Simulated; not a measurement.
How much do the gradients of Zr5Pt3 depend on the method?

Cell: a computed structure from the Materials Project (it need not be an observed phase), atoms as given.

```cif
data_Zr5Pt3
_symmetry_space_group_name_H-M 'Cmcm'
_symmetry_Int_Tables_number 63
_cell_length_a 14.3354
_cell_length_b 8.2932
_cell_length_c 5.4372
_cell_angle_alpha 90.000
_cell_angle_beta 90.000
_cell_angle_gamma 90.000
loop_
_atom_site_label
_atom_site_type_symbol
_atom_site_symmetry_multiplicity
_atom_site_Wyckoff_symbol
_atom_site_fract_x
_atom_site_fract_y
_atom_site_fract_z
Zr1 Zr 8 e 0.6666 0.0000 0.0000
Zr5 Zr 4 c 0.5000 0.2548 0.7500
Zr6 Zr 8 g 0.6226 0.6227 0.7500
Pt11 Pt 4 c 0.5000 0.8928 0.7500
Pt12 Pt 8 g 0.3035 0.3033 0.7500
```

One atom of each set is listed; the run and its k-mesh use a cell of 16 atoms with edges of 8.28, 8.28, 5.44 Å.

First run. Method: Kohn–Sham DFT, PBE, plane waves and PAW, scalar-relativistic, 420 eV cutoff, Γ-centred 5×5×6 k-points, Fermi–Dirac smearing 0.05 eV.

```json
{"site": "Zr1", "V_zz (10²¹ V/m²)": "12.46", "η": "0.01"}
{"site": "Zr5", "V_zz (10²¹ V/m²)": "-6.46", "η": "0.05"}
{"site": "Zr6", "V_zz (10²¹ V/m²)": "-6.37", "η": "0.05"}
{"site": "Pt11", "V_zz (10²¹ V/m²)": "8.10", "η": "0.82"}
{"site": "Pt12", "V_zz (10²¹ V/m²)": "8.11", "η": "0.88"}
```

Second run. The same atoms and settings, except that the functional is r2SCAN and the cutoff is 500 eV.

(1) What does the second run give?

## Answers

(1) 

```tsv
site	V_zz	η	change of V_zz
Zr1	13.89	0.01	+1.43
Zr5	-6.57	0.14	-0.11
Zr6	-6.48	0.15	-0.11
Pt11	10.69	0.57	+2.59
Pt12	10.67	0.61	+2.56
```

The largest change of V_zz is on Pt11, from 8.10 to 10.69. In per cent, |V_zz| changes by +2 to +11 on Zr, +32 on Pt (all sites that start above 2). Where |V_zz| stays above 0.1, η moves most on Pt12, from 0.88 to 0.61.

With no gap above 0.1 eV, as in a metal, the gradients can converge slowly in k. Spin–orbit coupling is left out, which by the program's warning shifts gradients at and beside heavy atoms such as Pt by some per cent, and by up to a factor of two.
For the second run: With these PAW files V_zz is typically within 2 to 3 % of all-electron values, but misses above 10 % occur on Pt.

Of two timed runs behind this (inputs of 16 atoms), the shorter needed 4.3 min of wall time and the longer 9.8 min, on one thread of Arm Neoverse N1. Launch command: `dft run input.yaml --threads 1 --pin off --max-ram 3072MiB --backend cpu --events-out ev --progress --plain --runs-dir out`. The hosts were shared, so the times are rough. The program was a development build.
